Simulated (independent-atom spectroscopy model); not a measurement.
Simulated survey. Each area is atoms × Dirac-Hartree-Slater cross section × dipole angular factor (unpolarised light) × TPP-2M mean free path, with flat transmission and tabulated elemental binding energies, so there are no chemical shifts. The TPP-2M gap parameter is set to 0, which shortens the paths if the solid is an insulator. Listed are full shells bound by more than 14 eV, with kinetic energy above 150 eV and area above 1 % of the strongest (a doublet is listed only if both partners pass the cuts on binding and kinetic energy, and then whole if its stronger partner passes 1 %); Auger lines and the 2s levels of N, O and F are left out, and shallow levels are bands in real solids. Conditions: photon energy 1486.7 eV, 90° between source and analyser; density 6.882 g/cm³.

Q: Every element of the compound shows at least one peak. Which elements are present, and in what ratio?

```csv
binding energy (eV),relative intensity
22.3,4.9
37.4,1.8
66.2,9.7
68.0,5.0
110.8,6.4
115.1,47.4
217.6,20.2
236.3,9.6
284.2,12.8
304.5,8.2
852.7,51.7
870.0,26.1
928.8,100.0
948.3,66.7
1008.6,17.2
```

In this model the signal per atom, relative to the largest, is 1.00 for the peak at 928.8, 0.517 for the peak at 852.7, 0.0638 for the peak at 284.2.

A: PrNiC₂. Assignments: 22.3 Pr 5p, 37.4 Pr 5s, 66.2 Ni 3p3/2, 68.0 Ni 3p1/2, 110.8 Ni 3s, 115.1 Pr 4d, 217.6 Pr 4p3/2, 236.3 Pr 4p1/2, 284.2 C 1s, 304.5 Pr 4s, 852.7 Ni 2p3/2, 870.0 Ni 2p1/2, 928.8 Pr 3d5/2, 948.3 Pr 3d3/2, 1008.6 Ni 2s. Intensity over signal per atom gives Pr 100.0/1.00 ≈ 100, Ni 51.7/0.517 ≈ 100, C 12.8/0.0638 ≈ 200, in the ratio 1 : 1 : 2.
